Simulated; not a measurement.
NbAs (NbAs type, space group I4_1md)

```xyz
4
Lattice="-1.7197 1.7197 5.7965 1.7197 -1.7197 5.7965 1.7197 1.7197 -5.7965" Properties=species:S:1:pos:R:3 pbc="T T T"
Nb     0.0000     0.0000    11.5784
Nb     0.0000     1.7197     2.8836
As     0.0000     0.0000     4.8373
As     1.7197     0.0000     1.9390
```

Scan: atom 3 (As, nearest neighbour Nb at 2.603 Å; its periodic images, 3.4 Å or more away, move with it) is displaced along Cartesian z, direction (0.000, 0.000, 1.000) in Cartesian axes, by s. The other atoms stay.

Method: PBEsol (plane waves to 420 eV, PAW, scalar-relativistic). k mesh 15×15×15 (Γ-centred), Fermi-Dirac smearing 0.05 eV. The energy includes the smearing's −TS. With partly filled bands, energies and forces of such displacements shift with the k mesh and the smearing. At this level the bands of NbAs touch or barely overlap. NbAs is run without spin polarisation. NbAs was relaxed with its symmetry unable to fall. Relaxed NbAs has the space group of a phase filed in the COD or a table of measured cells, and wasn't matched to it further. ΔE is measured from the undisplaced structure. The last digit holds for this mesh only.

```csv
s (Å),ΔE (meV/cell)
-0.520,withheld
-0.416,1429.4
-0.312,773.2
-0.208,329.9
-0.104,79.0
0.000,0.0
0.104,72.0
0.208,273.7
0.312,582.4
0.416,974.4
0.520,1425.1
```

### Question
Fit a polynomial form (powers 2, 3, 4) to the given rows and predict ΔE at s = -0.520.

### Answer
Least squares on the 10 given rows: ΔE = (6994)·s² + (-3160)·s³ + (-295.1)·s⁴, in meV/cell with s in Å; root-mean-square residual 0.38 meV/cell. At -0.520 the fit gives 2313.9 meV/cell; the calculation gives 2317.5 meV/cell, so the extrapolation is off by -3.6 (-0.2 %). The quadratic term alone would give 1891.2 meV/cell.

(A displaced cell: forces are minus the slopes of the energy, force constants its curvatures, and phonons follow from these.)
